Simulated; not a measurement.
A starting guess for ScMo$_{3}$C:

```
CELL_PARAMETERS angstrom
      4.14230     0.00000     0.00000
      0.00000     4.14230     0.00000
      0.00000     0.00000     4.14230
ATOMIC_POSITIONS crystal
  Sc 0.00000 0.00000 0.00000
  Mo 0.00000 0.50000 0.50000
  Mo 0.50000 0.00000 0.50000
  Mo 0.50000 0.50000 0.00000
  C  0.50000 0.50000 0.50000
```

Q: What pressure does r²SCAN (plane waves, PAW) find here?

A: 13.3 GPa.

Q: Cell and atoms are relaxed under the start's symmetry. What changes?

A: The volume grows by 5.5 % and the energy changes by -31 meV/atom; space group Pm-3m. Structure at the end of this first relaxation, on a coarse k-mesh:
```
CELL_PARAMETERS angstrom
      4.21726     0.00000     0.00000
      0.00000     4.21726     0.00000
      0.00000     0.00000     4.21726
ATOMIC_POSITIONS crystal
  Sc 0.00000 0.00000 0.00000
  Mo 0.00000 0.50000 0.50000
  Mo 0.50000 0.00000 0.50000
  Mo 0.50000 0.50000 0.00000
  C  0.50000 0.50000 0.50000
```

The start of the workflow was typed in or built on a structure type; neither database checked (COD, Materials Project) lists it. Whether it is the stable phase at ambient conditions was not checked. Symmetry was held in the r²SCAN relaxation; whether a distortion lowers the energy is not shown. No spin polarisation was allowed.

Potentials: the later of the program's two PAW sets.
